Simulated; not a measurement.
The runs began from a structure in Materials Project; this end point is another cell, not compared with measured phases.

A relaxed hypothetical structure of MgZn₂, not its known hexagonal Laves phase (C14). Space group Cm (No. 8). Computed with PBEsol (plane waves to 420 eV, PAW, scalar-relativistic).

```cif
data_Mg4Zn8
_chemical_formula_sum 'Mg4 Zn8'
_space_group_name_H-M_alt 'Cm'
_space_group_IT_number 8
_space_group_name_Hall 'C -2y'
_cell_length_a 10.04110
_cell_length_b 2.96227
_cell_length_c 6.77979
_cell_angle_alpha 90.000
_cell_angle_beta 94.568
_cell_angle_gamma 90.000
loop_
_atom_site_label
_atom_site_type_symbol
_atom_site_symmetry_multiplicity
_atom_site_Wyckoff_symbol
_atom_site_fract_x
_atom_site_fract_y
_atom_site_fract_z
_atom_site_occupancy
Mg1 Mg 2 a 0.49321 0.00000 0.83057 1
Zn1 Zn 2 a 0.00996 0.50000 0.25012 1
Zn2 Zn 2 a 0.26214 0.50000 0.79361 1
Mg2 Mg 2 a 0.23156 0.00000 0.12978 1
Zn3 Zn 2 a 0.13666 0.00000 0.52768 1
Zn4 Zn 2 a 0.36646 0.50000 0.46823 1
```
(The calculation used a cell of 6 atoms; values per cell refer to that cell.)

| Property | Result |
|---|---|
| Volume per atom | 16.75 Å³ |
| Band gap | no gap (metallic) |
| Density of states at the Fermi level | about 0.26 states/eV/atom (0.05 eV Fermi–Dirac broadening, 16×16×7 k-mesh) |
| Shortest distances | Zn–Zn 2.52 Å; Mg–Zn 2.73 Å; Mg–Mg 2.96 Å |
| k-mesh | 16×16×7 |

Band energies at high-symmetry points (eV from the Fermi level; labels of this space group; no spin-orbit coupling), from −5 eV up to 3.7 eV:

| point | energies |
|---|---|
| Γ | -2.97 -2.67 -0.93 0.38 0.94 2.19 |
| C | -4.24 -3.97 -3.84 -1.28 -1.05 -0.89 -0.18 0.48 0.69 2.04 2.95 |
| C2 | -4.24 -3.97 -3.84 -1.28 -1.05 -0.89 -0.18 0.48 0.69 2.04 2.95 |
| Y2 | -4.58 -4.11 -3.68 -3.32 |
| M2 | -0.88 -0.22 0.44 1.50 |
| D | -3.92 -3.64 -3.42 -2.71 -2.34 -1.92 1.85 2.52 2.55 3.03 3.22 3.70 |
| D2 | -3.92 -3.64 -3.42 -2.71 -2.34 -1.92 1.85 2.52 2.55 3.03 3.22 3.70 |
| A | -3.05 -2.54 -2.08 -1.71 -1.42 0.26 3.64 |

No spin polarisation in the result.

The run could not lose the symmetry of its start.

It was reached by swapping a Mg and a Zn atom in a C2/m (No. 12) cell and relaxing, against which it lies +0.03 eV/atom.
